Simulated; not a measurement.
## Calculated with an electronic-structure code: YbSe, settings compared

Run with:

```bash
dft run input.yaml --threads 1 --pin off --max-ram 2560MiB --backend cpu --events-out ev --progress --plain --runs-dir out
```

The input file (plane waves):

```yaml
crystal:
  lattice:
    - [0.0, 2.836058, 2.836058]
    - [2.836058, 0.0, 2.836058]
    - [2.836058, 2.836058, 0.0]
  atoms:
    - { symbol: Se, position: [0.5, 0.5, 0.5] }
    - { symbol: Yb, position: [0.0, 0.0, 0.0] }
  symmetry: { tolerance: 0.0003 }
kpoints:
  mp_grid: { grid: [6, 6, 6], shift: [0, 0, 0] }
magnetization:
  spin_polarized: false
scf:
  occupations: { method: fermi_dirac }
hamiltonian:
  pseudopotentials: { kind: paw }
  xc: r2scan
basis:
  ecutwfc: 500
output:
  forces: true
  stress: true
  eigenvalues: true
```

Origin of the cell: a known structure type with other elements, at an estimated volume, so it need not be a known compound.

The smearing width isn't typed, so it takes its default of 0.1 eV.

Output of this run (shortened):

```
SCF iter   1: F=—  HF=-19288.497740 eV  Δρ=2.98e-2  dr2=3.38e-1  dr2_τ=1.21e-2
SCF iter   2: F=—  HF=-19289.539984 eV  Δρ=1.73e-1  dr2=1.15e1  dr2_τ=1.78e-2  recentre
SCF iter   3: F=—  HF=-19288.491440 eV  Δρ=1.71e-2  dr2=1.13e-1  dr2_τ=6.71e-4  defer=18
SCF iter   4: F=—  HF=-19288.464539 eV  Δρ=2.00e-3  dr2=1.55e-3  dr2_τ=8.44e-5  defer=33
SCF iter   5: F=—  HF=-19288.465607 eV  Δρ=2.47e-3  dr2=2.27e-3  dr2_τ=2.49e-6  defer=33
SCF iter   6: F=—  HF=-19288.464964 eV  Δρ=5.38e-4  dr2=1.53e-4  dr2_τ=1.24e-6  defer=33
SCF iter   7: F=—  HF=-19288.464996 eV  Δρ=9.85e-4  dr2=3.71e-4  dr2_τ=2.00e-7  defer=33
SCF iter   8: F=—  HF=-19288.464963 eV  Δρ=6.21e-4  dr2=1.49e-4  dr2_τ=6.75e-8  defer=33
SCF iter   9: F=—  HF=-19288.464946 eV  Δρ=2.89e-4  dr2=3.19e-5  dr2_τ=1.52e-8  defer=33
SCF iter  10: F=—  HF=-19288.464941 eV  Δρ=2.16e-5  dr2=1.54e-7  dr2_τ=2.91e-9  defer=33
SCF iter  11: F=-19288.464941 eV  HF=-19288.464941 eV  Δρ=2.39e-6  dr2=2.54e-9  dr2_τ=1.48e-9
SCF 1 converged in 11 iterations: F = -19288.464941 eV  dr2 = 2.54e-9
SCF converged after 11 iterations
Free energy (F): -19288.464941 eV
Harris-Foulkes:  -19288.464941 eV  (|F-HF|=1.16e-10)
Internal energy: -19288.412006 eV  (E = F + TS)
E sigma→0 (E₀):  -19288.438474 eV
Entropy (-TS):   -0.052935 eV (-26.468 meV/atom)
Fermi energy:    14.381957 eV
--- Per-component energies (eV) ---
  E_band       = -240.924046
  E_kinetic    = 481.862490
  E_local      = -7844.977000  (includes V_loc(G=0)·N_el)
  E_nonlocal   = -53.316319
  E_hartree    = 3583.590946
  E_xc         = -263.336428
  E_vxc        = -340.365379  (∫ρ·V_xc dr)
  E_paw        = -9286.976616  (= ΣΔE_a)
  E_vpaw       = 329.503585  (= ΣTr[D̂ρ^β])
  E_aug_tail   = -0.000198  (compensation charges beyond the density's cutoff)
  E_vtau       = 19.182178  (kinetic-family band-sum trace: ∫τ·v_τ [+ j·A + Jᵃ·Aᵃ] dr)
  E_ewald      = -5904.343317
  E_core_change = -0.915564  (= ΣΔE_core)
  E_smearing   = -0.052935  (= −TS)
  Σ components = -19288.464941   (vs F -19288.464941, Δ=0.00e0)
--- Forces (eV/Å), atoms counted from 1 ---
  atom   1  Se     0.000000    -0.000000    -0.000000
  atom   2  Yb    -0.000000    -0.000000    -0.000000
  max |Σ_I F_I| component: 0.0 eV/Å
--- Stress (GPa, compression-positive) ---
        5.227130      -0.000000      -0.000000
        0.000000       5.227130       0.000000
       -0.000000       0.000000       5.227130
  P = ⅓ Tr σ = 5.2271 GPa (52.271 kbar)
```

The same input was run again with these changes:

1. `scf.initial_density.chi_scale` default → 0.3
2. `scf.occupations.method` fermi_dirac → tetrahedron; `basis.ecutwfc` 500 → "450 eV"; `hamiltonian.xc` r2scan → lda
3. `kpoints.mp_grid.grid` [6, 6, 6] → [8, 8, 8]; `scf.convergence.dr2_threshold` default → 1.0e-11; `scf.occupations.method` fermi_dirac → tetrahedron
4. `scf.NELM` default → 400; `scf.max_iter` default → 50

```json
{"run": "base", "end": "converged", "SCF iterations": "11", "P (GPa)": "5.23", "max force component (eV/Å)": "0.000", "moment (μB)": "–", "ΔE(σ→0) (meV/atom)": "0"}
{"run": "1", "end": "converged", "SCF iterations": "11", "P (GPa)": "5.23", "max force component (eV/Å)": "0.000", "moment (μB)": "–", "ΔE(σ→0) (meV/atom)": "0.00"}
{"run": "2", "end": "converged", "SCF iterations": "12", "P (GPa)": "-0.74", "max force component (eV/Å)": "0.000", "moment (μB)": "–", "ΔE(σ→0) (meV/atom)": "–"}
{"run": "3", "end": "converged", "SCF iterations": "16", "P (GPa)": "5.26", "max force component (eV/Å)": "0.000", "moment (μB)": "–", "ΔE(σ→0) (meV/atom)": "0.97"}
{"run": "4", "end": "input refused", "SCF iterations": "0", "P (GPa)": "–", "max force component (eV/Å)": "–", "moment (μB)": "–", "ΔE(σ→0) (meV/atom)": "–"}
```

Energies are compared only where functional, datasets, charge and starting cell are the same.

Caveats of the base run: f shells without a U or exact exchange are poorly placed; no spin polarisation, so a magnetic state may lie lower; no spin-orbit coupling, though heavy elements are present; the k mesh is coarse if the cell is a metal.

Run 2: forces and stress under tetrahedra may miss the slope of the energy.
Run 3: forces and stress under tetrahedra may miss the slope of the energy.

The base run took 5.2 s of wall time on 1 CPU thread(s) of a shared host, from the program's own first density.
